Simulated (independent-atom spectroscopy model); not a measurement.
Calculated: specular X-ray reflectivity by Parratt recursion with Névot-Croce roughness and Henke factors; no beam divergence or background; θ is the grazing angle of incidence, not 2θ. Photon energy 8047.8 eV (λ = 1.5406 Å).

Task: A film of CuO lies on InP (density 4.81 g/cm³, roughness 0.93 nm). What thickness, density and surface roughness give this curve?

(θ (°), log₁₀ R): (0.090, 0.00), (0.130, -0.01), (0.170, -0.01), (0.210, -0.01), (0.250, -0.02), (0.290, -0.04), (0.330, -0.23), (0.370, -1.20), (0.410, -1.20), (0.450, -1.53), (0.490, -2.03), (0.530, -2.03), (0.570, -2.10), (0.610, -2.45), (0.650, -2.78), (0.690, -2.74), (0.730, -2.79), (0.770, -3.06), (0.810, -3.41), (0.850, -3.42), (0.890, -3.40), (0.930, -3.58), (0.970, -3.94), (1.010, -4.09), (1.050, -4.02), (1.090, -4.10), (1.130, -4.39), (1.170, -4.72), (1.210, -4.70), (1.250, -4.67), (1.290, -4.86), (1.330, -5.22), (1.370, -5.42), (1.410, -5.33), (1.450, -5.39), (1.490, -5.66), (1.530, -6.05), (1.570, -6.09), (1.610, -6.02), (1.650, -6.16)

Result: The curve was made with thickness 23.3 nm, density 5.67 g/cm³ and roughness 0.99 nm. In a fit the fringe spacing fixes the thickness, the fringe contrast, and the critical angle where the film's is the higher one, the density, and the decay at high angle the roughness. Three successive clear minima on this grid, from 1.17° to 1.57°, give λ/(2Δsin θ) ≈ 22 nm without a refraction correction.
